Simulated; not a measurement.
C:
Space group C2/c (No. 15); a = 4.6505 Å, b = 9.1610 Å, c = 3.6017 Å, α = 90.00°, β = 115.37°, γ = 90.00°

| atom | site | symmetry | x | y | z |
|---|---|---|---|---|---|
| C | 8f | 1 | 0.0205 | 0.1968 | 0.0520 |
| C | 8f | 1 | 0.2408 | 0.3311 | 0.1232 |
(The calculation used a cell of 8 atoms; values per cell refer to that cell.)

Relaxed at zero pressure with DFT-r²SCAN with PAW potentials.

**Question.** The volume is lowered by 6 % and shape and atoms relax at that volume. What pressure results, and how do the axes share the change?

**Answer.** 1.9 GPa; a -0.4 %, b -5.4 %, c -0.2 %; the energy rises by 3 meV/atom. The carbon forms sheets stacked along b, and mostly the gap between them closes. No dispersion correction was added to r²SCAN, so the sheet spacing and the pressure needed to reduce it are uncertain.

**Question.** The gap sampled on the k-mesh is 0.42 eV before. And after?

**Answer.** 0.34 eV.

**Question.** Give the new structure.

**Answer.** 
Space group C2/c (No. 15); a = 4.631 Å, b = 8.666 Å, c = 3.596 Å, α = γ = 90.00°, β = 115.43°

| atom | site | symmetry | x | y | z |
|---|---|---|---|---|---|
| C | 8f | 1 | 0.0201 | 0.1936 | 0.0518 |
| C | 8f | 1 | 0.2397 | 0.3357 | 0.1226 |

The phase is kept; no other phase was compared at this pressure.

The start of the workflow was typed in or built on a structure type; neither database checked (COD, Materials Project) lists it. It is not the phase usual at ambient conditions (space group No. 194, 227). The cell was relaxed with r²SCAN under the symmetry of its start; its stability against distortions is not shown here. The volume moved by 103 % from the start of the relaxation.

Potentials: the later of the program's two PAW sets.
